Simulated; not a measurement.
**Computed properties of CoO**

CoO:
```cif
data_Co2O2
_chemical_formula_sum 'Co2 O2'
_space_group_name_H-M_alt 'P 1'
_space_group_IT_number 1
_cell_length_a 2.81547
_cell_length_b 2.81547
_cell_length_c 5.38229
_cell_angle_alpha 90.000
_cell_angle_beta 90.000
_cell_angle_gamma 120.000
loop_
_space_group_symop_operation_xyz
  'x, y, z'
loop_
_atom_site_label
_atom_site_type_symbol
_atom_site_fract_x
_atom_site_fract_y
_atom_site_fract_z
_atom_site_occupancy
Co1 Co 0.00000 0.00000 0.00000 1
Co2 Co 0.00000 0.00000 0.50000 1
O1 O 0.33333 0.66667 0.25000 1
O2 O 0.66667 0.33333 0.75000 1
```
The run is spin-polarised; directions of the spins, atom by atom: ↑ ↓ 0 0.

Space group P6_3/mmc (No. 194), NiAs type; conventional cell a = 2.815 Å, b = 2.815 Å, c = 5.382 Å, α = 90.00°, β = 90.00°, γ = 120.00°.

Method: PBE (plane waves, PAW). Structure relaxed to zero pressure with the same functional. Other levels are named where they apply.

**Cell and energy**

- Volume per atom = 9.24 Å³
- Density = 6.74 g/cm³
- Formation energy from the elements (no fitted shifts) = -0.58 eV/atom

**Electronic structure**

Electronic character: metallic (no gap)
Density of states at the Fermi level: 1.1 states/eV per atom (mean over ±0.08 eV)

**Magnetism**

Magnetic order: antiferromagnetic
Net moment: 0.00 μB per atom

The start of the workflow was typed in or built on a structure type; neither database checked (COD, Materials Project) lists it. It is not the phase usual at ambient conditions (space group No. 225). The PBE relaxation kept the symmetry of its start, as lowered by the spin order; its stability against distortions is not shown here. Magnetic state: antiferromagnetic, chosen from 3 collinear starts compared on coarse meshes (ties went to the first, and starts can fall back to one state), not a proven ground state. No Hubbard U is applied. The compound may be a true metal, but semilocal functionals without U, or a wrong spin order, can also close a gap. Point labels and valley counts follow the cell and symmetry of the run, lower than the named group. The references are the lowest solids computed at this level, not always the standard phases (solids in place of the gases).

Potentials: the earlier of the program's two PAW sets.
